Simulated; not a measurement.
A starting guess for LaZrNO₂:

```yaml
crystal:
  lattice:
    - [-3.00490, 3.01480, 4.16630]
    - [3.00490, -3.01480, 4.16630]
    - [3.00490, 3.01480, -4.16630]
  atoms:
    - { symbol: La, position: [0.99100, 0.75000, 0.74100] }
    - { symbol: La, position: [0.50900, 0.25000, 0.75900] }
    - { symbol: Zr, position: [0.25000, 0.52027, 0.27027] }
    - { symbol: Zr, position: [0.75000, 0.97973, 0.22973] }
    - { symbol: N, position: [0.96120, 0.71120, 0.25000] }
    - { symbol: N, position: [0.53880, 0.78880, 0.75000] }
    - { symbol: O, position: [0.42001, 0.75000, 0.17001] }
    - { symbol: O, position: [0.07999, 0.25000, 0.32999] }
    - { symbol: O, position: [0.95274, 0.20274, 0.75000] }
    - { symbol: O, position: [0.54726, 0.29726, 0.25000] }
```

Q: What pressure and largest force component does plane-wave PAW PBE find here?

A: -6.8 GPa and 0.82 eV/Å.

Q: Cell and atoms are relaxed under the start's symmetry. What changes?

A: The volume shrinks by 5.0 % and the energy changes by -70 meV/atom; space group I2_12_12_1. Structure at the end of this relaxation, on a 6×6×6 k-mesh:
```yaml
crystal:
  lattice:
    - [-2.96007, 2.94902, 4.10953]
    - [2.96007, -2.94902, 4.10953]
    - [2.96007, 2.94902, -4.10953]
  atoms:
    - { symbol: La, position: [0.97669, 0.75000, 0.72669] }
    - { symbol: La, position: [0.52331, 0.25000, 0.77331] }
    - { symbol: Zr, position: [0.25000, 0.51614, 0.26614] }
    - { symbol: Zr, position: [0.75000, 0.98386, 0.23386] }
    - { symbol: N, position: [0.93562, 0.68562, 0.25000] }
    - { symbol: N, position: [0.56438, 0.81438, 0.75000] }
    - { symbol: O, position: [0.38917, 0.75000, 0.13917] }
    - { symbol: O, position: [0.11083, 0.25000, 0.36083] }
    - { symbol: O, position: [0.93834, 0.18834, 0.75000] }
    - { symbol: O, position: [0.56166, 0.31166, 0.25000] }
```

The start of the workflow was typed in or built on a structure type; neither database checked (COD, Materials Project) lists it. Whether it is the stable phase at ambient conditions was not checked. Symmetry was held in the PBE relaxation; its stability against distortions is not shown here. No spin polarisation was allowed. Spin–orbit coupling is left out wherever it is not named.

Potentials: the earlier of the program's two PAW sets.
